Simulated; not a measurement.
An elastic tensor (GPa, Voigt order, standard axes) from PBEsol (plane waves, PAW):

```
 153  22.1  29.7   0.0   0.0   0.0
22.1   153  29.7   0.0   0.0   0.0
29.7  29.7  86.0   0.0   0.0   0.0
 0.0   0.0   0.0  50.0   0.0   0.0
 0.0   0.0   0.0   0.0  50.0   0.0
 0.0   0.0   0.0   0.0   0.0  39.0
```

Question: Pick the material that matches.
A) Ge, P4_32_12 (Ge on 4a, Ge on 8b)
B) N, P4_2/mnm (N on 4f)
C) MnF2, rutile
D) NbIr, L1₀ or tetragonal B2

Answer: A, Ge, P4_32_12 (Ge on 4a, Ge on 8b)

The first step of the workflow began from a Materials Project structure, measured or hypothetical; the Crystallography Open Database files this formula in space group No. 96, but the cells were not matched. It is not the phase usual at ambient conditions (space group No. 227). Symmetry was held in the PBEsol relaxation; phonons on a q-mesh show no instability.

Potentials: the later of the program's two PAW sets.
